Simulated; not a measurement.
ZrMnF6:
```cif
data_F6MnZr
_chemical_formula_sum 'Zr1 Mn1 F6'
_space_group_name_H-M_alt 'P 1'
_space_group_IT_number 1
_cell_length_a 5.82165
_cell_length_b 5.82165
_cell_length_c 5.82165
_cell_angle_alpha 60.000
_cell_angle_beta 60.000
_cell_angle_gamma 60.000
loop_
_space_group_symop_operation_xyz
  'x, y, z'
loop_
_atom_site_label
_atom_site_type_symbol
_atom_site_fract_x
_atom_site_fract_y
_atom_site_fract_z
_atom_site_occupancy
Zr1 Zr 0.50000 0.50000 0.50000 1
Mn1 Mn 0.00000 0.00000 0.00000 1
F1 F 0.74466 0.25534 0.25534 1
F2 F 0.25534 0.74466 0.74466 1
F3 F 0.25534 0.74466 0.25534 1
F4 F 0.74466 0.25534 0.74466 1
F5 F 0.25534 0.25534 0.74466 1
F6 F 0.74466 0.74466 0.25534 1
```
The run started spin-polarised and ended ferromagnetic.

Relaxed with r²SCAN.

### Question
Which orbitals make up the states near the band edges in r²SCAN in a plane-wave PAW code?

### Answer
Top 1 eV of the valence band: Mn 3d 80 %, F 2p 15 %. Bottom 1 eV of the conduction band: Zr 4d 76 %, F 2p 13 %, Mn 3d 6 %. Projections are on Löwdin-orthogonalised atomic valence shells; empty p or d shells of many metals are not among them.

### Question
Tabulate the density of states.

### Answer
States/eV per cell of 8 atoms, in 0.25 eV bins, energy from the valence-band maximum.

| E (eV) | total | F 2p | Mn 3d | Zr 4d |
|---|---|---|---|---|
| -7.82 | 0.00 | 0.00 | 0.00 | 0.00 |
| -7.57 | 1.06 | 0.83 | 0.01 | 0.12 |
| -7.32 | 3.59 | 2.86 | 0.07 | 0.39 |
| -7.07 | 6.81 | 5.41 | 0.34 | 0.80 |
| -6.82 | 5.53 | 4.55 | 0.14 | 0.65 |
| -6.57 | 4.08 | 3.56 | 0.20 | 0.07 |
| -6.32 | 2.95 | 2.67 | 0.07 | 0.03 |
| -6.07 | 6.15 | 5.11 | 0.31 | 0.60 |
| -5.82 | 13.28 | 11.27 | 0.61 | 1.17 |
| -5.57 | 16.99 | 15.07 | 0.37 | 1.20 |
| -5.32 | 12.28 | 11.26 | 0.34 | 0.38 |
| -5.07 | 7.97 | 7.42 | 0.38 | 0.09 |
| -4.82 | 12.64 | 12.13 | 0.28 | 0.12 |
| -4.57 | 21.15 | 20.74 | 0.17 | 0.08 |
| -4.32 | 15.36 | 15.18 | 0.08 | 0.02 |
| -4.07 | 12.89 | 12.84 | 0.01 | 0.01 |
| -3.82 | 1.28 | 1.28 | 0.00 | 0.00 |
| -3.57 | 0.00 | 0.00 | 0.00 | 0.00 |
| -3.32 | 0.00 | 0.00 | 0.00 | 0.00 |
| -3.07 | 0.00 | 0.00 | 0.00 | 0.00 |
| -2.82 | 0.00 | 0.00 | 0.00 | 0.00 |
| -2.57 | 0.00 | 0.00 | 0.00 | 0.00 |
| -2.32 | 0.00 | 0.00 | 0.00 | 0.00 |
| -2.07 | 0.00 | 0.00 | 0.00 | 0.00 |
| -1.82 | 0.00 | 0.00 | 0.00 | 0.00 |
| -1.57 | 0.00 | 0.00 | 0.00 | 0.00 |
| -1.32 | 8.83 | 0.70 | 8.02 | 0.09 |
| -1.07 | 3.17 | 0.35 | 2.81 | 0.00 |
| -0.82 | 0.00 | 0.00 | 0.00 | 0.00 |
| -0.57 | 0.00 | 0.00 | 0.00 | 0.00 |
| -0.32 | 3.68 | 0.46 | 2.98 | 0.09 |
| -0.07 | 4.32 | 0.77 | 3.39 | 0.03 |
| 0.18 | 0.00 | 0.00 | 0.00 | 0.00 |
| 0.43 | 0.00 | 0.00 | 0.00 | 0.00 |
| 0.68 | 0.00 | 0.00 | 0.00 | 0.00 |
| 0.93 | 0.00 | 0.00 | 0.00 | 0.00 |
| 1.18 | 0.00 | 0.00 | 0.00 | 0.00 |
| 1.43 | 0.00 | 0.00 | 0.00 | 0.00 |
| 1.68 | 0.00 | 0.00 | 0.00 | 0.00 |
| 1.93 | 0.00 | 0.00 | 0.00 | 0.00 |
| 2.18 | 0.00 | 0.00 | 0.00 | 0.00 |
| 2.43 | 0.00 | 0.00 | 0.00 | 0.00 |
| 2.68 | 0.00 | 0.00 | 0.00 | 0.00 |
| 2.93 | 0.00 | 0.00 | 0.00 | 0.00 |
| 3.18 | 0.00 | 0.00 | 0.00 | 0.00 |
| 3.43 | 0.78 | 0.05 | 0.22 | 0.47 |
| 3.68 | 4.00 | 0.37 | 0.85 | 2.60 |
| 3.93 | 19.21 | 2.77 | 0.41 | 15.31 |
| 4.18 | 0.02 | 0.00 | 0.00 | 0.00 |
| 4.43 | 0.13 | 0.00 | 0.00 | 0.00 |
| 4.68 | 10.07 | 0.47 | 8.53 | 0.65 |
| 4.93 | 2.73 | 0.22 | 1.59 | 0.44 |
| 5.18 | 2.44 | 0.04 | 1.45 | 0.25 |
| 5.43 | 4.96 | 0.16 | 3.29 | 0.38 |
| 5.68 | 3.34 | 0.17 | 1.81 | 0.28 |
| 5.93 | 1.86 | 0.09 | 0.15 | 0.31 |
| 6.18 | 0.77 | 0.03 | 0.05 | 0.10 |
| 6.43 | 1.04 | 0.04 | 0.04 | 0.19 |
| 6.68 | 0.91 | 0.04 | 0.04 | 0.21 |
| 6.93 | 2.60 | 0.13 | 0.00 | 0.58 |
| 7.18 | 3.04 | 0.18 | 0.04 | 0.89 |
| 7.43 | 3.91 | 0.39 | 0.02 | 1.90 |
| 7.68 | 5.65 | 0.62 | 0.09 | 2.71 |
| 7.93 | 4.01 | 0.49 | 0.13 | 1.86 |
| 8.18 | 2.38 | 0.22 | 0.12 | 0.74 |

Space group Fm-3m. The workflow started from a Materials Project entry (that database holds measured and hypothetical structures alike); the Crystallography Open Database copy checked does not list it. Whether it is the stable phase at ambient conditions was not checked. Symmetry was held in the r²SCAN relaxation; its stability against distortions is not shown here. Magnetic state: ferromagnetic, chosen from 3 collinear starts compared on coarse meshes (ties went to the first, and starts can fall back to one state), not a proven ground state. Other orbital occupations within this spin state were not tried. No Hubbard U is applied. Scalar-relativistic: spin–orbit coupling is off unless named, which matters more the heavier the elements.

Potentials: the later of the program's two PAW sets.
